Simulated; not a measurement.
## ThS: all-electron results

```
CELL_PARAMETERS angstrom
0.00000 2.86133 2.86133
2.86133 0.00000 2.86133
2.86133 2.86133 0.00000
ATOMIC_POSITIONS crystal
Th 0.50000 0.50000 0.50000
S 0.00000 0.00000 0.00000
```

Atoms are numbered in the order listed.

Structure from Materials Project entry mp-503 (possibly hypothetical), not relaxed further.

Spin–orbit coupling is left out, though it moves levels of the heavy atoms by tenths of an eV or more.

All numbers are computed: DFT, LDA, all-electron LAPW, scalar-relativistic; DFT, LDA, PAW with the program's default frozen-core files, scalar-relativistic.

For LAPW: a Γ-centred 10×10×10 k mesh, Fermi–Dirac smearing of 0.05 eV, basis error target 0.25 meV/atom, no spin polarisation. PAW takes a cutoff of 420 eV at this cell (files made with PBE, cores remade for this functional). The runs share mesh, smearing and spin set-up. Values come from LAPW unless marked.

```json
{
  "Löwdin charges (with 0.10 e of the cell spilling out of the atomic basis, so their sizes and signs hang on that basis)": "Th1 0.04, S2 0.07 e",
  "Density of states at the Fermi level (0.2 eV bin)": "1.11 states/eV per cell",
  "Band gap": "none: bands cross the Fermi level, a metal",
  "Volume per atom": "23.43 Å³"
}
```

Q: Predict this quantity. Pressure at this cell.

A: -6.11 GPa.

Q: Give the computed value. Bader charges (from the PAW run).

A: Th1 +1.59, S2 -1.59 e.

Run times: of two timed runs behind this (inputs of 2 atoms), the shorter took 11 s of wall time and the longer 19 s, on one thread (processor not recorded). The program was a development build.
